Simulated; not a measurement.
Input:

Input:
```yaml
crystal:
  lattice:
    - [-1.6549530792, 1.6549530792, 5.6397053696]
    - [1.6549530792, -1.6549530792, 5.6397053696]
    - [1.6549530792, 1.6549530792, -5.6397053696]
  atoms:
    - { symbol: Ta, position: [0.2493807621, 0.7493807621, 0.5] }
    - { symbol: Ta, position: [0.4993807621, 0.4993807621, 0.0] }
    - { symbol: P, position: [0.6666192379, 0.1666192379, 0.5] }
    - { symbol: P, position: [0.9166192379, 0.9166192379, 0.0] }
kpoints:
  mp_grid: { grid: [17, 17, 17] }
basis: { xc_grid: 2 }
hamiltonian:
  xc: pbesol
  pseudopotentials: { paw: { folder: ./paw }, kind: paw }
scf:
  occupations: { method: gaussian, width: 0.05 }
relax:
  f_tol: 0.002
  max_steps: 60
  cell: { stress_tol: 0.015 }
output: { eigenvalues: true }
```

Output (shortened):

```
basis.fft_grid_basis auto: the FFT boxes are laid along the combinations [[1, 0, 1], [0, 1, 1], [0, 0, 1]] of the cell's own vectors, 3.310, 3.310 and 6.106 Å …
Pseudopotential: Ta, paw, valence charge 13
Pseudopotential: P, paw, valence charge 5
Functional definition: PBEsol
Crystal: 4 atoms, lattice volume = 61.786 Å³
Basis set: ecut = 420 eV, 1215 PW (Γ), FFT grids on a1+a3, a2+a3, a3, exchange–correlation on 48×48×90 points (8 copies of the dense FFT grid, shifted against one another)
Bands: 22, of which v1, the nominal top of the filled ones, is band 18 counted from 1 (17 counted from 0)
Symmetry: 8 space group operations
Space group: I41md (ITA 109), of the structure as read, at distance tolerance 4.0e-5 Å
k-points: 405 of 4913 (time reversal used)
SCF iter   1: F=—  HF=-21099.192283 eV  |F-HF|=—  |Δ(HF+E_count)|=         —  Δρ=3.36e-2  dr2=4.97e-1  ethr=3.10e-3  ⟨swp⟩=5.9  Hψ=46441  notcnv=0
preconditioner: auto → Kerker (q_TF=auto, 2.493 Å⁻¹)
SCF iter   2: F=—  HF=-21099.084975 eV  |F-HF|=—  |Δ(HF+E_count)|=   1.07e-1  Δρ=2.03e-2  dr2=1.73e-1  ethr=1.38e-3  ⟨swp⟩=2.0  Hψ=13632  notcnv=0
SCF iter   3: F=—  HF=-21099.034763 eV  |F-HF|=—  |Δ(HF+E_count)|=   5.02e-2  Δρ=2.52e-3  dr2=3.97e-3  ethr=4.81e-4  ⟨swp⟩=2.7  Hψ=15398  notcnv=0
SCF iter   4: F=—  HF=-21099.034014 eV  |F-HF|=—  |Δ(HF+E_count)|=   7.49e-4  Δρ=7.03e-4  dr2=3.26e-4  ethr=1.10e-5  ⟨swp⟩=2.2  Hψ=12771  notcnv=0
SCF iter   5: F=—  HF=-21099.033978 eV  |F-HF|=—  |Δ(HF+E_count)|=   3.54e-5  Δρ=8.46e-5  dr2=4.23e-6  ethr=9.05e-7  ⟨swp⟩=2.6  Hψ=12852  notcnv=0
SCF iter   6: F=—  HF=-21099.033970 eV  |F-HF|=—  |Δ(HF+E_count)|=   7.66e-6  Δρ=1.09e-5  dr2=6.88e-8  ethr=2.78e-10  ⟨swp⟩=4.5  Hψ=45640  notcnv=0
SCF iter   7: F=-21099.033970 eV  HF=-21099.033970 eV  |F-HF|=1.51e-9  |Δ(HF+E_count)|=   9.11e-9  Δρ=2.04e-6  dr2=3.23e-9  ethr=1.91e-10  ⟨swp⟩=2.9  Hψ=30811  notcnv=0
SCF 1 converged in 7 iterations: F = -21099.033970 eV  dr2 = 3.23e-9
relax step   1: F+E_penalty+E_count = -21099.03397041 eV  Δ(F+E_penalty+E_count) = +0.000e0 eV  max|allowed force component| = 1.153e-3 eV/Å  Δτ_max = 0.0000 Å  P = -0.019 GPa  Ω = 61.786 Å³  (7 SCF iters, dr2 threshold 1.00e-7 eV, accepted)
Crystal: 4 atoms, lattice volume = 61.771 Å³
iter 1 solved again at ethr=7.63e-9 eV; its pass at ethr=3.10e-3 eV (dr2=2.75e-6 eV) is discarded
SCF iter   1: F=—  HF=-21099.033981 eV  |F-HF|=—  |Δ(HF+E_count)|=         —  Δρ=6.73e-5  dr2=3.34e-6  ethr=7.63e-9  ⟨swp⟩=2.9  Hψ=52355  notcnv=0
preconditioner: auto → Kerker (q_TF=auto, 2.494 Å⁻¹)
SCF iter   2: F=—  HF=-21099.033973 eV  |F-HF|=—  |Δ(HF+E_count)|=   8.90e-6  Δρ=3.90e-5  dr2=1.14e-6  ethr=7.63e-9  ⟨swp⟩=1.6  Hψ=10380  notcnv=0
SCF iter   3: F=—  HF=-21099.033972 eV  |F-HF|=—  |Δ(HF+E_count)|=   4.04e-7  Δρ=5.01e-6  dr2=1.90e-8  ethr=3.17e-9  ⟨swp⟩=2.0  Hψ=12509  notcnv=0
SCF iter   4: F=-21099.033972 eV  HF=-21099.033972 eV  |F-HF|=3.24e-10  |Δ(HF+E_count)|=   5.60e-9  Δρ=1.56e-6  dr2=1.17e-9  ethr=2.02e-11  ⟨swp⟩=4.1  Hψ=29694  notcnv=0
SCF 2 converged in 4 iterations: F = -21099.033972 eV  dr2 = 1.17e-9
relax step   2: F+E_penalty+E_count = -21099.03397211 eV  Δ(F+E_penalty+E_count) = -1.698e-6 eV  max|allowed force component| = 1.523e-3 eV/Å  Δτ_max = 0.0003 Å  P = +0.017 GPa  Ω = 61.771 Å³  energy of the carried Pulay correction = +2.504e-6 eV  (4 SCF …
Crystal: 4 atoms, lattice volume = 61.778 Å³
iter 1 solved again at ethr=2.17e-9 eV; its pass at ethr=3.10e-3 eV (dr2=7.82e-7 eV) is discarded
SCF iter   1: F=—  HF=-21099.033983 eV  |F-HF|=—  |Δ(HF+E_count)|=         —  Δρ=3.64e-5  dr2=9.52e-7  ethr=2.17e-9  ⟨swp⟩=2.9  Hψ=52661  notcnv=0
preconditioner: auto → Kerker (q_TF=auto, 2.493 Å⁻¹)
SCF iter   2: F=—  HF=-21099.033975 eV  |F-HF|=—  |Δ(HF+E_count)|=   8.36e-6  Δρ=2.09e-5  dr2=3.23e-7  ethr=2.17e-9  ⟨swp⟩=1.5  Hψ=10296  notcnv=0
SCF iter   3: F=—  HF=-21099.033975 eV  |F-HF|=—  |Δ(HF+E_count)|=   1.15e-7  Δρ=2.59e-6  dr2=4.88e-9  ethr=8.97e-10  ⟨swp⟩=2.0  Hψ=12562  notcnv=0
SCF iter   4: F=—  HF=-21099.033975 eV  |F-HF|=—  |Δ(HF+E_count)|=   1.50e-9  Δρ=7.46e-7  dr2=2.73e-10  ethr=1.36e-11  ⟨swp⟩=2.0  Hψ=12538  notcnv=0
SCF iter   5: F=—  HF=-21099.033975 eV  |F-HF|=—  |Δ(HF+E_count)|=  5.82e-11  Δρ=8.70e-8  dr2=4.23e-12  ethr=1.00e-12  ⟨swp⟩=2.6  Hψ=13593  notcnv=0
SCF iter   6: F=-21099.033975 eV  HF=-21099.033975 eV  |F-HF|=7.28e-12  |Δ(HF+E_count)|=  7.28e-12  Δρ=1.93e-8  dr2=2.17e-13  ethr=1.00e-12  ⟨swp⟩=5.0  Hψ=34728  notcnv=0
SCF 3 converged in 6 iterations: F = -21099.033975 eV  dr2 = 2.17e-13
relax step   3: F+E_penalty+E_count = -21099.03397451 eV  Δ(F+E_penalty+E_count) = -4.095e-6 eV  max|allowed force component| = 4.461e-5 eV/Å  Δτ_max = 0.0001 Å  P =  0.000 GPa  Ω = 61.778 Å³  energy of the carried Pulay correction = +1.259e-6 eV  (6 SCF iters, accepted)
Crystal: 4 atoms, lattice volume = 61.778 Å³
iter 1 solved again at ethr=2.88e-8 eV; its pass at ethr=3.10e-3 eV (dr2=1.04e-5 eV) is discarded
SCF iter   1: F=—  HF=-21099.033981 eV  |F-HF|=—  |Δ(HF+E_count)|=         —  Δρ=4.68e-7  dr2=3.41e-11  ethr=2.88e-8  ⟨swp⟩=3.1  Hψ=74081  notcnv=0
preconditioner: auto → Kerker (q_TF=auto, 2.493 Å⁻¹)
SCF iter   2: F=—  HF=-21099.033973 eV  |F-HF|=—  |Δ(HF+E_count)|=   7.56e-6  Δρ=2.40e-7  dr2=6.86e-12  ethr=1.00e-12  ⟨swp⟩=3.0  Hψ=20346  notcnv=0
SCF iter   3: F=-21099.033973 eV  HF=-21099.033973 eV  |F-HF|=7.28e-12  |Δ(HF+E_count)|=    0.00e0  Δρ=1.36e-7  dr2=2.33e-12  ethr=1.00e-12  ⟨swp⟩=6.9  Hψ=43673  notcnv=0
SCF 4 converged in 3 iterations: F = -21099.033973 eV  dr2 = 2.33e-12
relax step   4: F+E_penalty+E_count = -21099.03397306 eV  Δ(F+E_penalty+E_count) = +1.447e-6 eV  max|allowed force component| = 4.384e-5 eV/Å  Δτ_max = 0.0000 Å  P =  0.000 GPa  Ω = 61.778 Å³  stress off target by 5.28e-4 GPa  SCF on the basis re-selected at …
basis re-selected at this cell: Δ(F+E_penalty+E_count) = +1.447e-6 eV, ΔP =  0.000 GPa vs the last step
the relaxation is at rest under the 8 symmetry operations that the run kept from its start: a minimum is not shown …
SCF converged after 3 iterations
Stability not checked: this state was not tested for a lower state beside it, because too few of the mixer's solves of this state at the end of the SCF gave a …
Free energy (F): -21099.033973 eV
Harris-Foulkes:  -21099.033973 eV  (|F-HF|=7.28e-12)
Internal energy: -21099.033567 eV  (E = F + TS)
E sigma→0 (E₀):  -21099.033770 eV
Entropy (-TS):   -0.000406 eV (-0.102 meV/atom)
Fermi energy:    16.164176 eV
--- Per-component energies (eV) ---
  E_band       = -203.903153
  E_kinetic    = 932.736936
  E_local      = -1381.376400  (includes V_loc(G=0)·N_el)
  E_nonlocal   = 47.113159
  E_hartree    = 509.629185
  E_xc         = -787.119764
  E_vxc        = -595.884543  (∫ρ·V_xc dr)
  E_paw        = -17449.458222  (= ΣΔE_a)
  E_vpaw       = -225.750872  (= ΣTr[D̂ρ^β])
  E_aug_tail   = 0.000195  (compensation charges beyond the density's cutoff)
  E_ewald      = -2971.078273
  E_core_change = 0.519618  (= ΣΔE_core)
  E_smearing   = -0.000406  (= −TS)
  E_closure    =  0.000000  (closes the sum)
  Σ components = -21099.033973   (vs F -21099.033973, Δ=0.00e0)
  [band-id]    e_kinetic+e_local+e_nonlocal+2·e_hartree+e_vxc+e_vpaw+e_augmentation_tail = -203.903155   (vs E_band -203.903153, Δ=-1.64e-6)
--- Forces (eV/Å), atoms counted from 1 ---
  atom   1  Ta     0.00000000     0.00000000     0.00004382
  atom   2  Ta     0.00000000     0.00000000     0.00004382
  atom   3  P      0.00000000     0.00000000    -0.00004386
  atom   4  P      0.00000000     0.00000000    -0.00004386
  max |Σ_I F_I| component: 9.11e-8 eV/Å
--- Stress (GPa, compression-positive) ---
       -0.000238       0.000000       0.000000
        0.000000      -0.000238       0.000000
        0.000000       0.000000      -0.000528
  P = ⅓ Tr σ = -0.0003 GPa (-0.003 kbar)
--- Band table (eV; the first three rows and the last of 405) ---
  k-point 0: bands = ["-51.7236", "-51.7054", "-18.4356", "-18.2695", "-18.2695", "-18.1191", "-18.1191", "-18.0684", "2.3574", "5.2700", "9.0444", "12.7306", "13.6076", "13.6076", "13.6079", "14.1625", "14.5370", "14.5370", "17.1991", "18.2003", "18.8168", "19.4390"]
  k-point 1: bands = ["-51.7229", "-51.7051", "-18.4314", "-18.2783", "-18.2761", "-18.1283", "-18.1257", "-18.0674", "2.4650", "5.3154", "9.0926", "12.5523", "13.4227", "13.5889", "13.6026", "14.0001", "14.5329", "14.6992", "17.0054", "17.8879", "18.9361", "19.1227"]
  k-point 2: bands = ["-51.7209", "-51.7040", "-18.4200", "-18.3030", "-18.2940", "-18.1522", "-18.1442", "-18.0670", "2.7771", "5.4309", "9.2640", "12.1191", "13.0375", "13.1450", "13.2121", "14.1093", "14.8173", "14.9931", "16.6145", "17.1798", "18.7964", "19.2732"]
  k-point 404: bands = ["-51.7143", "-51.7142", "-18.2910", "-18.2759", "-18.2548", "-18.2487", "-18.1185", "-18.1109", "3.5388", "3.5504", "11.5206", "11.5736", "12.7374", "12.9512", "13.1398", "13.4116", "15.1067", "15.3581", "17.4647", "17.8773", "18.8434", "19.0691"]
--- Relaxed structure (3 steps of the walk, 2 accepted, 1 SCFs on fresh bases) ---
  F+E_penalty+E_count = -21099.03397306 eV   max|allowed force component| = 4.384e-5 eV/Å   (the final SCF, on the basis selected at the relaxed cell)
  cell:  # Å, volume = 61.7784 Å³
    - [-1.6550595198485272, 1.6550595198485272, 5.638316291879612]
    - [1.6550595198485272, -1.6550595198485272, 5.638316291879612]
    - [1.6550595198485272, 1.6550595198485272, -5.638316291879612]
  atoms:
    - { symbol: Ta, position: [0.24936914030162752, 0.7493691403016276, 0.49999999999999994] }
    - { symbol: Ta, position: [0.4993691403016275, 0.4993691403016275, 0.0] }
    - { symbol: P, position: [0.6666308596983724, 0.16663085969837246, 0.49999999999999994] }
    - { symbol: P, position: [0.9166308596983725, 0.9166308596983725, -1.2504837250078806e-19] }
```

Cost: around 110 core-seconds (rough) on shared cores.

Space group I4_1md. The first step of the workflow began from a Materials Project structure, measured or hypothetical; the Crystallography Open Database copy checked does not list it. COD files the formula under space group No. 141. Whether it is the stable phase at ambient conditions was not checked. The PBEsol relaxation kept the symmetry of its start; its stability against distortions is not shown here. The run is not spin-polarised. Scalar-relativistic: spin–orbit coupling is off unless named, which matters more the heavier the elements.

Potentials: the earlier of the program's two PAW sets. The files were generated under PBE; for other functionals the program regenerates the frozen cores, and for LDA and PBEsol the local potential too.

The program is a plane-wave DFT code.
